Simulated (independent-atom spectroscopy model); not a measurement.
## X-ray reflectivity of Ag / In / HfO₂ / Zr / MgO

Simulated: specular X-ray reflectivity by Parratt recursion with Névot-Croce roughness and Henke factors; no beam divergence or background; θ is the grazing angle of incidence, not 2θ. Photon energy 8047.8 eV; layers from the top.

```csv
layer,density (g/cm³),thickness (nm),roughness of its top (nm)
Ag,9.64,6.48,0.67
In,6.61,2.96,0.71
HfO₂,8.83,6.83,0.46
Zr,5.71,46.1,0.27
MgO,3.58,substrate,0.48
```

```
θ (°)  log₁₀ R
 0.07    -0.01
 0.09    -0.02
 0.11    -0.02
 0.13    -0.03
 0.15    -0.03
 0.17    -0.04
 0.19    -0.04
 0.21    -0.05
 0.23    -0.06
 0.25    -0.06
 0.27    -0.07
 0.29    -0.08
 0.31    -0.10
 0.33    -0.13
 0.35    -0.17
 0.37    -0.23
 0.39    -0.33
 0.41    -0.48
 0.43    -0.66
 0.45    -0.85
 0.47    -0.87
 0.49    -0.96
 0.51    -0.90
 0.53    -0.95
 0.55    -1.04
 0.57    -1.06
 0.59    -1.21
 0.61    -1.42
 0.63    -1.51
 0.65    -1.75
 0.67    -2.09
 0.69    -2.13
 0.71    -2.33
 0.73    -2.55
 0.75    -2.38
 0.77    -2.48
 0.79    -2.74
 0.81    -2.65
 0.83    -2.79
 0.85    -3.25
 0.87    -3.01
 0.89    -2.96
 0.91    -3.05
 0.93    -2.72
 0.95    -2.58
 0.97    -2.66
 0.99    -2.60
 1.01    -2.50
 1.03    -2.59
 1.05    -2.76
 1.07    -2.76
 1.09    -2.82
 1.11    -3.13
 1.13    -3.34
 1.15    -3.31
 1.17    -3.58
 1.19    -3.80
 1.21    -3.49
 1.23    -3.50
 1.25    -3.67
```

The reflectivity stays below one half from 0.39° on. Away from its ends the grid shows 8 minima deeper than 0.02 in log₁₀ R, and log₁₀ R is -3.7 at 1.25°. Above the critical angle this step would barely resolve the fastest fringes.
